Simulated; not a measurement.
Ca3LuH2 and its competing phases

Computed with DFT PBE, scalar-relativistic, plane waves, PAW. Settings: cutoff 420 eV, Γ-centred meshes spaced at most about 0.3 Å⁻¹, and about 0.25 Å⁻¹ or finer for metals (2π included), Gaussian smearing. No spin polarisation.

The zero of energy is the elements' standard structures at the same level (H₂ as a molecule); no fitted shifts are applied.

Temperature and zero-point effects are left out. With hydrogen, zero-point motion can shift formation energies by some tens of meV/atom.

The competitors are the elements and 3 reference phases of this chemical system (from databases or known types: CaH2, LuH2, LuH3), relaxed at the same level; other known phases may be missing.

The candidate was reached from: HoCo3Ni2 type (P6/mmm).

```cif
data_structure
_symmetry_space_group_name_H-M 'P 1'
_symmetry_Int_Tables_number 1
_cell_length_a 6.9881
_cell_length_b 6.9881
_cell_length_c 3.2703
_cell_angle_alpha 90.000
_cell_angle_beta 90.000
_cell_angle_gamma 120.000
_cell_volume 138.31
loop_
_atom_site_label
_atom_site_type_symbol
_atom_site_fract_x
_atom_site_fract_y
_atom_site_fract_z
_atom_site_occupancy
Ca1 Ca 0.50000 0.00000 0.50000 1
Ca2 Ca 0.00000 0.50000 0.50000 1
Ca3 Ca 0.50000 0.50000 0.50000 1
Lu1 Lu 0.00000 0.00000 0.00000 1
H1 H 0.33333 0.66667 0.00000 1
H2 H 0.66667 0.33333 0.00000 1
```

The lowest competing mixture at this composition:

```
phase      space group   source  share of atoms  ΔE_f (eV/atom)
   Ca                -  element          0.5000           0.000
 LuH2  Fm-3m (No. 225)      COD          0.5000          -0.658
```

Problem. What are the hull's energy here, the candidate's formation energy and its margin?

Solution. The hull lies at -0.329 eV/atom, the weighted sum of the last column. The candidate has -0.029 eV/atom, which is 0.30 eV/atom above it. The candidate matches no cell in the subsets of the Crystallography Open Database and the Materials Project at hand. The margin is far too high for a likely synthesis.
